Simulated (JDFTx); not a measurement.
```json
{
 "surface": "CdPd(100), Cd outermost, slab composition Cd3Pd2",
 "bulk": "CdPd, P4/mmm, lattice of mp-1696 (not re-optimised)",
 "slab": "5 atoms in 5 planes, 1x1, 6.1 Å between the outermost planes",
 "in-plane cell": "3.037 × 3.693 Å, 11.22 Å²",
 "cell_height": "22.1 Å",
 "sampling": "8×6×1 k mesh, Fermi smearing 0.01 Ha, no spin polarisation"
}
```

Whether this polymorph is the ambient one wasn't checked.

Profiles through the double layer of this slab, charged, in CANDLE, water, 0.5 M NaF; PBE, GBRV ultrasoft potentials, plane waves to 20/100 Ha, a modified build of JDFTx. z is the height above the outermost atoms, φ the plane-averaged electrostatic potential energy of an electron (zero in the bulk liquid), ρ_b the bound charge of solvent and ions, s the cavity shape function (0 in the solid, 1 in the liquid).

| z (Å) | n (e/Å³) | s | φ (eV) | ρ_b (10⁻³ e/Å³) |
|---|---|---|---|---|
| 0.85 | 0.1512 | 0.00 | -2.476 | -0.04 |
| 1.31 | 0.0365 | 0.00 | -1.430 | -1.71 |
| 1.77 | 0.0098 | 0.01 | -0.416 | -9.40 |
| 2.23 | 0.0026 | 0.11 | -0.117 | -3.79 |
| 2.69 | 0.0007 | 0.37 | -0.078 | 0.08 |
| 3.15 | 0.0002 | 0.67 | -0.065 | 0.07 |
| 3.61 | 0.0001 | 0.91 | -0.056 | 0.01 |
| 4.07 | 0.0000 | 1.00 | -0.051 | 0.00 |
| 4.53 | 0.0000 | 1.00 | -0.045 | -0.01 |
| 4.99 | 0.0000 | 1.00 | -0.041 | -0.01 |
| 5.45 | 0.0000 | 1.00 | -0.037 | -0.01 |
| 5.91 | 0.0000 | 1.00 | -0.033 | -0.01 |
| 6.37 | 0.0000 | 1.00 | -0.030 | -0.01 |
| 6.83 | 0.0000 | 1.00 | -0.027 | -0.01 |
| 7.29 | 0.0000 | 1.00 | -0.024 | -0.01 |
| 7.75 | 0.0000 | 1.00 | -0.022 | -0.01 |

Question: Is the electrode positively or negatively charged, and roughly by how much?

Answer: Positively: σ = 11.0 μC/cm² per face. The liquid's bound charge is of the opposite sign overall, and far from the surface φ decays with the screening length (4.3 Å).
